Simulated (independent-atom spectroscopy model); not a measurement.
# X-ray reflectivity of MoS₂ / LiNbO₃ / CdTe / MgO

Calculated: specular X-ray reflectivity by Parratt recursion with Névot-Croce roughness and Henke factors; no beam divergence or background; θ is the grazing angle of incidence, not 2θ. Photon energy 17479.3 eV; layers from the top.

```tsv
layer	density (g/cm³)	thickness (nm)	roughness of its top (nm)
MoS₂	4.56	21.4	0.91
LiNbO₃	4.35	7.41	0.41
CdTe	5.68	19.8	0.95
MgO	3.58	substrate	0.82
```

```csv
θ (°),log₁₀ R
0.06,-0.01
0.07,-0.01
0.08,-0.01
0.09,-0.01
0.1,-0.01
0.11,-0.02
0.12,-0.02
0.13,-0.04
0.14,-0.38
0.15,-0.38
0.16,-0.99
0.17,-1.46
0.18,-1.52
0.19,-1.53
0.2,-1.33
0.21,-1.70
0.22,-2.66
0.23,-2.07
0.24,-2.08
0.25,-2.38
0.26,-2.25
0.27,-2.25
0.28,-2.72
0.29,-3.06
0.3,-2.58
0.31,-2.58
0.32,-3.00
0.33,-3.23
0.34,-3.01
0.35,-3.14
0.36,-3.46
0.37,-3.20
0.38,-3.05
0.39,-3.27
0.4,-4.00
0.41,-3.92
0.42,-3.57
0.43,-3.67
0.44,-3.87
0.45,-3.71
0.46,-3.65
0.47,-3.96
0.48,-4.82
0.49,-4.34
0.5,-4.04
0.51,-4.19
0.52,-4.54
0.53,-4.41
0.54,-4.29
0.55,-4.54
```

The reflectivity stays below one half from 0.14° on. Away from its ends the grid shows 10 minima deeper than 0.02 in log₁₀ R, and log₁₀ R is -4.5 at 0.55°.
